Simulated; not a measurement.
**AcBi (CsCl-type structure)**

The computed numbers are results of r²SCAN, scalar-relativistic (no spin polarisation) in a plane-wave PAW code at 600 eV, 8×8×8 k-mesh, Gaussian smearing of 0.05 eV. The datasets are the program's generated set soft_2.

```yaml
crystal:
  lattice:
    - [4.18114, 0.00000, 0.00000]
    - [0.00000, 4.18114, 0.00000]
    - [0.00000, 0.00000, 4.18114]
  atoms:
    - { symbol: Ac, position: [0.00000, 0.00000, 0.00000] }
    - { symbol: Bi, position: [0.50000, 0.50000, 0.50000] }
```

This is a trial structure made by placing the elements on a prototype's sites, so it needn't be the stable form.

Cell and atoms are those of this level's equilibrium.

The cell has space group Pm-3m (read at 0.01 Å). In it the stress is 0.00, 0.00, 0.00, 0.00, 0.00, 0.00 GPa and the largest force component 0.000 eV/Å. Each change below starts from this cell, without further relaxation. Stress is in GPa, positive in compression, in the order xx, yy, zz, yz, xz, xy; energies are counted from the cell above and are free energies with the smearing's entropy, which match forces and stress in a metal.

Problem. One atom was moved along a Cartesian axis, and these forces appeared. Which atom, and about how far?
| atom | Fx (eV/Å) | Fy | Fz |
| --- | --- | --- | --- |
| Ac1 | 0.082 | 0.000 | 0.000 |
| Bi2 | -0.082 | 0.000 | 0.000 |

Solution. Atom 2 (Bi) is moved by 0.08 Å along x; the energy changes by 3.3 meV per cell. Moving the other atom the opposite way is the same thing.

Problem. What stress follows from an engineering strain of 2 % in zz, atoms carried along?

Solution. -0.54, -0.54, -1.77, 0.00, 0.00, 0.00 GPa; the energy changes by 8.0 meV per cell.
The change of the stress over the strain gives a clamped-atom stiffness of about 88 GPa for this component, a secant value that lies under the elastic constant in tension and over it in compression, by several per cent for each per cent of strain.
In a harmonic crystal the energy would rise by V(½Cε² − σ₀ε), with σ₀ the stress of the unstrained cell, = 8.1 meV, which matches.

Problem. All atoms and the cell are disturbed at random:
```xyz
2
Lattice="4.1685 0.0100 -0.0112 0.0100 4.1167 -0.0441 -0.0112 -0.0441 4.1746" Properties=species:S:1:pos:R:3 pbc="T T T"
Ac   -0.0525    0.0677   -0.0360
Bi    2.1361    1.9736    2.0956
```
Give the energy change, the stress and the forces.

Solution. 26.8 meV per cell; stress 1.19, 1.65, 1.41, -0.32, 0.11, -0.18 GPa.
```
atom  Fx (eV/Å)      Fy      Fz
 Ac1      0.174  -0.180   0.099
 Bi2     -0.174   0.180  -0.099
```

For elements this heavy, spin–orbit coupling would shift levels and gaps; it isn't included here.

Run times: 4 timed runs behind this (r2SCAN single point; inputs of 2 atoms) needed 16 to 92 s of wall time each, on 2 threads (processor not recorded). The program was a development build.
